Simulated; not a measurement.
## KTaO3 and its competing phases

Theory: DFT PBE, scalar-relativistic, plane waves, PAW. All cells share a 420 eV cutoff and Γ-centred k meshes spaced at most about 0.3 Å⁻¹ (2π included). No spin polarisation.

Energies over the elements count from the elements' standard structures at the same level (O₂ as a molecule), with no fitted energy shifts.

Temperature and zero-point effects are left out. These runs have no spin–orbit coupling, which can matter for Ta.

The competitors are the elements and 16 reference phases of this chemical system (from databases or known types, among them K2Ta15O32, K2Ta4O11, K3Ta8O21, KTa5O13, KTaO3, Ta2O3, Ta2O5, Ta4O), relaxed at the same level; some compounds that the Crystallography Open Database lists (Ta2O, Ta3O8) aren't among them, so the margin is a lower bound.

The candidate was reached from: random cell.

```cif
data_structure
_symmetry_space_group_name_H-M 'P 1'
_symmetry_Int_Tables_number 1
_cell_length_a 6.7714
_cell_length_b 6.7714
_cell_length_c 6.7714
_cell_angle_alpha 147.472
_cell_angle_beta 147.472
_cell_angle_gamma 46.666
_cell_volume 89.45
loop_
_atom_site_label
_atom_site_type_symbol
_atom_site_fract_x
_atom_site_fract_y
_atom_site_fract_z
_atom_site_occupancy
K1 K 0.60747 0.60747 0.00000 1
Ta1 Ta 0.89203 0.89203 0.00000 1
O1 O 0.35060 0.85060 0.50000 1
O2 O 0.85060 0.35060 0.50000 1
O3 O 0.03896 0.03896 0.00000 1
```

Problem. Where does it stand against these competitors?

Solution. Not the lowest form: another structure of the same formula lies lower. Its formation energy is -2.522 eV/atom. The lowest competing phase at this composition is this:

```tsv
phase	space group	source	share of atoms	ΔE_f (eV/atom)
KTaO3	Pm-3m (No. 221)	COD	1.0000	-2.658
```

The candidate lies 136 meV/atom above this phase. Its margin to the true hull is at least that. The candidate matches no cell in the subsets of the Crystallography Open Database and the Materials Project at hand. It is metastable at best. Whether it is a true minimum wasn't tested by phonons.
